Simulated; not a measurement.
The relaxed structure here is a generated cell of AlRh: the first start was made by a random draw of sites in a space group, and the end was not matched to a known phase here, so it may be hypothetical.

A relaxed structure of AlRh. Calculation: PBEsol (plane waves to 420 eV, PAW, scalar-relativistic).

```cif
data_AlRh
_chemical_formula_sum 'Al1 Rh1'
_space_group_name_H-M_alt 'P 1'
_space_group_IT_number 1
_cell_length_a 2.76912
_cell_length_b 2.80207
_cell_length_c 4.02366
_cell_angle_alpha 90.000
_cell_angle_beta 90.000
_cell_angle_gamma 90.000
loop_
_space_group_symop_operation_xyz
  'x, y, z'
loop_
_atom_site_label
_atom_site_type_symbol
_atom_site_fract_x
_atom_site_fract_y
_atom_site_fract_z
_atom_site_occupancy
Al1 Al 0.00000 0.00000 0.50000 1
Rh1 Rh 0.00000 0.50000 0.00000 1
```

Q: Determine the symmetry and give the standard cell with its independent sites.

A: Space group Pmmm (No. 47); a = 2.769 Å, b = 2.802 Å, c = 4.024 Å, α = β = γ = 90.00°

```csv
atom,site,symmetry,x,y,z
Al,1c,mmm,0.0000,0.0000,0.5000
Rh,1e,mmm,0.0000,0.5000,0.0000
```

Q: Give the shortest distances between elements (the closest pairs, up to four, under 3.6 Å).

A: Al–Rh 2.45 Å; Al–Al 2.77 Å; Rh–Rh 2.77 Å.

```json
{
 "volume_per_atom": "15.61 Å³",
 "band_gap": "zero (metallic)",
 "Density of states at the Fermi level": "about 0.67 states/eV/atom (0.05 eV Fermi–Dirac broadening, 17×17×12 k-mesh)"
}
```

No spin polarisation in the result.

The run could not lose the symmetry of its start, so the end can be a saddle point.
